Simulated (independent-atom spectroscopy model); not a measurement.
Simulated: angle-resolved photoelectron peak ratio of a uniform film on a substrate, with effective attenuation lengths from TPP-2M inelastic mean free paths (nominal band gaps) corrected for elastic scattering by the single-scattering albedo, Dirac-Hartree-Slater cross sections, magic-angle geometry in the dipole approximation. Angles are from the surface normal. Film PbS (7.33 g/cm³) on GaAs (5.32 g/cm³), photon energy 1486.7 eV, peaks Pb 4d5/2 (film) and Ga 2p3/2 (substrate).

Attenuation lengths: 1.84 nm for the film peak in the film, 0.867 nm for the substrate peak in the film and 0.826 nm in the substrate.

Problem. The model is R = R∞·[1 − exp(−d/(L_f cos θ))]/exp(−d/(L_s cos θ)), with L_f and L_s the lengths of the film and substrate peaks in the film, and R∞ = 1.141 the ratio of the two bulk signals. How thick is the film?

| emission angle (°) | film/substrate ratio |
| --- | --- |
| 0 | 2.18 |
| 10 | 2.25 |
| 20 | 2.49 |
| 30 | 2.98 |
| 40 | 3.98 |
| 45 | 4.86 |
| 50 | 6.25 |
| 55 | 8.64 |

Solution. d = 1.2 nm. At normal emission 1 − exp(−d/L_f) = 0.478 and exp(−d/L_s) = 0.251, which gives R ≈ 2.18.
